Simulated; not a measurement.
Input file for the unnamed code:

Unnamed-code input:
```yaml
crystal:
  lattice:
    - [0.0, 2.0540269429, 2.0540269429]
    - [2.0540269429, 0.0, 2.0540269429]
    - [2.0540269429, 2.0540269429, 0.0]
  atoms:
    - { symbol: Au, position: [0.0, 0.0, 0.0] }
kpoints:
  mp_grid: { grid: [17, 17, 17] }
hamiltonian:
  xc: r2scan
  dispersion: d4
  pseudopotentials: { kind: paw }
scf:
  occupations: { method: gaussian, width: 0.1 }
relax:
  f_tol: 0.002
  max_steps: 60
  cell: { stress_tol: 0.015 }
output: { eigenvalues: true }
```

Output (shortened):

```
Relaxation: its limit of steps is 60 (relax.max_steps)
Pseudopotentials: kind: paw
Pseudopotential: Au, paw, valence charge 19
Functional definition: r2SCAN
Crystal: 1 atoms, lattice volume = 17.332 Å³
Basis set: ecut = 500 eV, 459 PW (Γ), exchange–correlation on 96×96×96 points (64 copies of the dense FFT grid, shifted against one another)
Bands: 14, of which v1, the nominal top of the filled ones, is band 10 counted from 1 (9 counted from 0)
Symmetry: 48 space group operations
Space group: Fm-3m (ITA 225), of the structure as read, at distance tolerance 2.6e-5 Å
k-points: 165 of 4913
PAW frozen core: Au, regenerated for the run's functional
Initial wavefunctions: pseudopotential atomic-orbital guess
Eigensolver: davidson
Functional: x = r2scan, c = r2scan; τ floored in thin density (d = 2e-4 eV/Å³)
SCF iter   1: F=—  HF=-13163.739841 eV  |F-HF|=—  |Δ(HF+E_count)|=         —  Δρ=1.46e-2  dr2=3.80e-2  dr2_τ=3.08e-3  ethr=1.77e-3  ⟨swp⟩=4.8  Hψ=11941  notcnv=0
all-band conjugate gradients solve this SCF's bands
preconditioner: auto → none
SCF iter   2: F=—  HF=-13163.731774 eV  |F-HF|=—  |Δ(HF+E_count)|=   8.07e-3  Δρ=5.92e-3  dr2=5.73e-3  dr2_τ=1.03e-3  ethr=2.00e-4  ⟨swp⟩=1.1  Hψ=3653  notcnv=0  defer=13
SCF iter   3: F=—  HF=-13163.732166 eV  |F-HF|=—  |Δ(HF+E_count)|=   3.92e-4  Δρ=1.45e-3  dr2=2.66e-4  dr2_τ=1.74e-5  ethr=3.01e-5  ⟨swp⟩=2.2  Hψ=2991  notcnv=0  defer=13
SCF iter   4: F=—  HF=-13163.732301 eV  |F-HF|=—  |Δ(HF+E_count)|=   1.36e-4  Δρ=4.33e-4  dr2=3.12e-5  dr2_τ=1.98e-6  ethr=1.40e-6  ⟨swp⟩=2.0  Hψ=3829  notcnv=0  defer=13
SCF iter   5: F=—  HF=-13163.732291 eV  |F-HF|=—  |Δ(HF+E_count)|=   1.00e-5  Δρ=4.52e-5  dr2=3.02e-7  dr2_τ=8.87e-9  ethr=1.64e-7  ⟨swp⟩=2.1  Hψ=3072  notcnv=0  defer=13
SCF iter   6: F=-13163.732291 eV  HF=-13163.732291 eV  |F-HF|=4.87e-9  |Δ(HF+E_count)|=   1.25e-8  Δρ=7.99e-6  dr2=9.51e-9  dr2_τ=2.78e-10  ethr=5.26e-10  ⟨swp⟩=6.1  Hψ=9940  notcnv=0
SCF 1 converged in 6 iterations: F = -13163.732291 eV  dr2 = 9.51e-9
relax step   1: F+E_penalty+E_count = -13163.73229133 eV  Δ(F+E_penalty+E_count) = +0.000e0 eV  max|allowed force component| = 0.000e0 eV/Å  Δτ_max = 0.0000 Å  P = +0.053 GPa  Ω = 17.332 Å³  (6 SCF iters, dr2 threshold 1.00e-7 eV, accepted)
density extrapolation: transplant  |δρ|_rms = 2.804e-2 e/Å³  SAD shift = 1.479e-3 e/Å³
Crystal: 1 atoms, lattice volume = 17.348 Å³
Initial density: handed on by an earlier stage of this run
Initial wavefunctions: those handed on with the density
iter 1 solved again at ethr=1.02e-8 eV; its pass at ethr=3.10e-3 eV (dr2=1.94e-6 eV) is discarded
SCF iter   1: F=—  HF=-13163.732249 eV  |F-HF|=—  |Δ(HF+E_count)|=         —  Δρ=1.13e-4  dr2=2.47e-6  dr2_τ=2.67e-5  ethr=1.02e-8  ⟨swp⟩=2.2  Hψ=14869  notcnv=0
preconditioner: auto → none
SCF iter   2: F=—  HF=-13163.732281 eV  |F-HF|=—  |Δ(HF+E_count)|=   3.25e-5  Δρ=9.57e-5  dr2=1.45e-6  dr2_τ=2.79e-7  ethr=1.02e-8  ⟨swp⟩=2.1  Hψ=3538  notcnv=0
SCF iter   3: F=—  HF=-13163.732281 eV  |F-HF|=—  |Δ(HF+E_count)|=   4.53e-7  Δρ=3.29e-5  dr2=1.47e-7  dr2_τ=1.48e-8  ethr=7.66e-9  ⟨swp⟩=2.2  Hψ=3170  notcnv=0
SCF iter   4: F=—  HF=-13163.732281 eV  |F-HF|=—  |Δ(HF+E_count)|=   3.22e-8  Δρ=1.23e-5  dr2=2.86e-8  dr2_τ=1.93e-9  ethr=7.72e-10  ⟨swp⟩=2.0  Hψ=3888  notcnv=0
SCF iter   5: F=-13163.732281 eV  HF=-13163.732281 eV  |F-HF|=4.09e-9  |Δ(HF+E_count)|=   5.98e-9  Δρ=5.72e-6  dr2=6.18e-9  dr2_τ=1.94e-10  ethr=3.75e-11  ⟨swp⟩=4.0  Hψ=6827  notcnv=0
SCF 2 converged in 5 iterations: F = -13163.732281 eV  dr2 = 6.18e-9
relax step   2: F+E_penalty+E_count = -13163.73228077 eV  Δ(F+E_penalty+E_count) = +1.056e-5 eV  max|allowed force component| = 0.000e0 eV/Å  Δτ_max = 0.0000 Å  P = -0.099 GPa  Ω = 17.348 Å³  energy of the carried Pulay correction = -8.232e-6 eV  (5 SCF iters, dr2 threshold 7.13e-9 eV, rejected (line search))
density extrapolation: transplant  |δρ|_rms = 2.801e-2 e/Å³  SAD shift = 9.606e-4 e/Å³
Crystal: 1 atoms, lattice volume = 17.338 Å³
iter 1 solved again at ethr=4.15e-9 eV; its pass at ethr=3.10e-3 eV (dr2=7.89e-7 eV) is discarded
SCF iter   1: F=—  HF=-13163.732276 eV  |F-HF|=—  |Δ(HF+E_count)|=         —  Δρ=7.27e-5  dr2=1.00e-6  dr2_τ=1.13e-5  ethr=4.15e-9  ⟨swp⟩=2.1  Hψ=14867  notcnv=0
preconditioner: auto → none
SCF iter   2: F=—  HF=-13163.732290 eV  |F-HF|=—  |Δ(HF+E_count)|=   1.37e-5  Δρ=6.16e-5  dr2=6.03e-7  dr2_τ=1.15e-7  ethr=4.15e-9  ⟨swp⟩=2.1  Hψ=3533  notcnv=0
SCF iter   3: F=—  HF=-13163.732289 eV  |F-HF|=—  |Δ(HF+E_count)|=   1.87e-7  Δρ=2.14e-5  dr2=6.23e-8  dr2_τ=6.21e-9  ethr=3.17e-9  ⟨swp⟩=2.2  Hψ=3153  notcnv=0
SCF iter   4: F=—  HF=-13163.732289 eV  |F-HF|=—  |Δ(HF+E_count)|=   1.44e-8  Δρ=7.89e-6  dr2=1.18e-8  dr2_τ=7.83e-10  ethr=3.28e-10  ⟨swp⟩=2.0  Hψ=3885  notcnv=0
SCF iter   5: F=—  HF=-13163.732289 eV  |F-HF|=—  |Δ(HF+E_count)|=   2.42e-9  Δρ=3.80e-6  dr2=2.71e-9  dr2_τ=8.97e-11  ethr=6.19e-11  ⟨swp⟩=1.5  Hψ=2699  notcnv=0
SCF iter   6: F=—  HF=-13163.732289 eV  |F-HF|=—  |Δ(HF+E_count)|=  4.89e-10  Δρ=1.80e-6  dr2=5.98e-10  dr2_τ=2.54e-11  ethr=1.43e-11  ⟨swp⟩=1.8  Hψ=3012  notcnv=0
SCF iter   7: F=—  HF=-13163.732289 eV  |F-HF|=—  |Δ(HF+E_count)|=  1.31e-10  Δρ=7.20e-7  dr2=9.48e-11  dr2_τ=4.78e-12  ethr=3.15e-12  ⟨swp⟩=2.0  Hψ=3171  notcnv=0
SCF iter   8: F=—  HF=-13163.732289 eV  |F-HF|=—  |Δ(HF+E_count)|=  2.55e-11  Δρ=1.37e-7  dr2=3.37e-12  dr2_τ=1.82e-13  ethr=4.99e-13 (applied; sched 1.00e-12)  ⟨swp⟩=2.4  Hψ=3112  notcnv=0
SCF iter   9: F=-13163.732289 eV  HF=-13163.732289 eV  |F-HF|=1.82e-12  |Δ(HF+E_count)|=  5.46e-12  Δρ=5.86e-9  dr2=4.34e-15  dr2_τ=3.91e-16  ethr=1.00e-12  ⟨swp⟩=4.7  Hψ=7385  notcnv=0
SCF 3 converged in 9 iterations: F = -13163.732289 eV  dr2 = 4.34e-15
relax step   3: F+E_penalty+E_count = -13163.73228941 eV  Δ(F+E_penalty+E_count) = +1.919e-6 eV  max|allowed force component| = 0.000e0 eV/Å  Δτ_max = 0.0000 Å  P = +0.000 GPa  Ω = 17.338 Å³  energy of the carried Pulay correction = -2.886e-6 eV  (9 SCF iters, accepted)
Crystal: 1 atoms, lattice volume = 17.338 Å³
Initial wavefunctions: pseudopotential atomic-orbital guess (no wavefunctions were taken with the density)
iter 1 solved again at ethr=7.62e-10 eV; its pass at ethr=3.10e-3 eV (dr2=1.45e-7 eV) is discarded
SCF iter   1: F=—  HF=-13163.732291 eV  |F-HF|=—  |Δ(HF+E_count)|=         —  Δρ=6.46e-7  dr2=8.93e-12  dr2_τ=6.56e-11  ethr=7.62e-10  ⟨swp⟩=4.0  Hψ=20021  notcnv=0
preconditioner: auto → none
SCF iter   2: F=—  HF=-13163.732291 eV  |F-HF|=—  |Δ(HF+E_count)|=  2.02e-10  Δρ=2.95e-7  dr2=1.85e-12  dr2_τ=3.11e-12  ethr=4.70e-14 (applied; sched 1.00e-12)  ⟨swp⟩=2.8  Hψ=4159  notcnv=0
SCF iter   3: F=-13163.732291 eV  HF=-13163.732291 eV  |F-HF|=9.09e-12  |Δ(HF+E_count)|=  5.46e-12  Δρ=9.70e-8  dr2=5.05e-13  dr2_τ=5.00e-13  ethr=1.00e-12  ⟨swp⟩=5.9  Hψ=10190  notcnv=0
SCF 4 converged in 3 iterations: F = -13163.732291 eV  dr2 = 5.05e-13
relax step   4: F+E_penalty+E_count = -13163.73229146 eV  Δ(F+E_penalty+E_count) = -2.050e-6 eV  max|allowed force component| = 0.000e0 eV/Å  Δτ_max = 0.0000 Å  P = +0.000 GPa  Ω = 17.338 Å³  stress off target by 2.21e-4 GPa  SCF on the basis re-selected at this cell (its energy is not comparable with the rows above)  (3 SCF iters)
basis re-selected at this cell: Δ(F+E_penalty+E_count) = -2.050e-6 eV, ΔP = +0.000 GPa vs the last step
SCF converged after 3 iterations
Stability not checked (too_few_readings)
Free energy (F): -13163.732291 eV
Harris-Foulkes:  -13163.732291 eV  (|F-HF|=9.09e-12)
Internal energy: -13163.730241 eV  (E = F + TS)
E sigma→0 (E₀):  -13163.731266 eV
Entropy (-TS):   -0.002050 eV (-2.050 meV/atom)
Fermi energy:    20.169624 eV
--- Per-component energies (eV) ---
  E_band       = -233.741695
  E_kinetic    = 605.470938
  E_local      = -1735.806267  (includes V_loc(G=0)·N_el)
  E_nonlocal   = 75.951458
  E_hartree    = 740.898069
  E_xc         = -218.073813
  E_vxc        = -306.710646  (∫ρ·V_xc dr)
  E_paw        = -9731.279836  (= ΣΔE_a)
  E_vpaw       = -375.366648  (= ΣTr[D̂ρ^β])
  E_aug_tail   = 0.000709  (compensation charges beyond the density's cutoff)
  E_vtau       = 20.922589  (kinetic-family band-sum trace: ∫τ·v_τ [+ j·A + Jᵃ·Aᵃ] dr)
  E_ewald      = -2900.489039
  E_disp       = -0.226137  (pairwise vdW)
  E_core_change = -0.176324  (= ΣΔE_core)
  E_smearing   = -0.002050  (= −TS)
  E_closure    =  0.000000  (closes the sum)
  Σ components = -13163.732291   (vs F -13163.732291, Δ=0.00e0)
  [band-id]    e_kinetic+e_local+e_nonlocal+2·e_hartree+e_vxc+e_vpaw+e_augmentation_tail+e_vtau = -233.741730   (vs E_band -233.741695, Δ=-3.51e-5)
--- Forces (eV/Å), atoms counted from 1 ---
  atom   1  Au     0.00000000     0.00000000     0.00000000
  max |Σ_I F_I| component: 0.0 eV/Å
--- Stress (GPa, compression-positive) ---
        0.000221       0.000000       0.000000
        0.000000       0.000221       0.000000
        0.000000       0.000000       0.000221
  P = ⅓ Tr σ = 0.0002 GPa (0.002 kbar)
  The stress holds the Pulay correction. Without it, at fixed plane waves, as pw.x and ABINIT print it: P = -0.0804 GPa
  The stress includes an estimate of the error left by incomplete SCF convergence (largest component 0.0001 GPa).
--- Band table (eV; the first three rows and the last of 165) ---
  k-point 0: bands = ["-87.5663", "-38.3346", "-38.3346", "-38.3346", "10.1186", "15.1492", "15.1492", "15.1492", "16.6362", "16.6362", "35.1806", "39.1959", "39.1959", "39.1959"]
  k-point 1: bands = ["-87.5659", "-38.3421", "-38.3357", "-38.3357", "10.2426", "15.1108", "15.1913", "15.1913", "16.6178", "16.6178", "35.3203", "38.4130", "39.3373", "39.3373"]
  k-point 2: bands = ["-87.5648", "-38.3635", "-38.3390", "-38.3390", "10.6026", "15.0172", "15.2986", "15.2986", "16.5835", "16.5835", "35.5921", "36.8261", "39.7322", "39.7322"]
  k-point 164: bands = ["-87.5506", "-38.4882", "-38.4750", "-38.4186", "13.9403", "14.5403", "14.8765", "16.5417", "18.1429", "24.4949", "26.4545", "27.0297", "30.0414", "42.9656"]
  band table: 14 of 14 bands, residual norms ≤ 1.0e-3 eV
--- Relaxed structure (3 steps of the walk, 2 accepted, 1 SCFs on fresh bases) ---
  F+E_penalty+E_count = -13163.73229146 eV   max|allowed force component| = 0.000e0 eV/Å   (the final SCF, on the basis selected at the relaxed cell)
to start a new deck from the relaxed geometry:
  cell:  # Å, volume = 17.3377 Å³
    - [0.0, 2.054253602412547, 2.054253602412547]
    - [2.054253602412547, 0.0, 2.054253602412547]
    - [2.054253602412547, 2.054253602412547, 0.0]
  atoms:
    - { symbol: Au, position: [0.0, 0.0, 0.0] }
```

Cost: around 20 core-seconds (rough) on shared cores.

The r²SCAN+D4 relaxation kept the symmetry of its start. The pairwise dispersion correction was not fitted to metals. Scalar-relativistic: spin–orbit coupling is off unless named, which matters more the heavier the elements.

Potentials: the later of the program's two PAW sets.

The unnamed code is a plane-wave DFT program.
